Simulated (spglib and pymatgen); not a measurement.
```cif
data_As4Nb4
_chemical_formula_sum 'Nb4 As4'
_space_group_name_H-M_alt 'I41md'
_space_group_IT_number 109
_space_group_name_Hall 'I 4bw -2'
_cell_length_a 3.46654
_cell_length_b 3.46654
_cell_length_c 11.81006
_cell_angle_alpha 90.000
_cell_angle_beta 90.000
_cell_angle_gamma 90.000
loop_
_atom_site_label
_atom_site_type_symbol
_atom_site_symmetry_multiplicity
_atom_site_Wyckoff_symbol
_atom_site_fract_x
_atom_site_fract_y
_atom_site_fract_z
_atom_site_occupancy
Nb1 Nb 4 a 0.00000 0.00000 0.24972 1
As1 As 4 a 0.00000 0.00000 0.66728 1
```

Problem. What layers does a cut along (001) meet, and what is the surface unit cell?

Solution. Surface mesh 3.467 Å × 3.467 Å, angle 90.0°, area 12.02 Å². The stacking repeats (up to a lateral shift) every 5.905 Å. Layers (atoms within 0.1 Å grouped), per mesh:

| layer | height (Å) | atoms | gap to next (Å) |
|---|---|---|---|
| 1 | 0.00 | As | 0.97 |
| 2 | 0.97 | Nb | 1.98 |
| 3 | 2.95 | As | 0.97 |
| 4 | 3.93 | Nb | 1.98 |

Coordinates from mp-2059 of the Materials Project (computed, not measured). By spglib and pymatgen, symprec 0.01 Å.
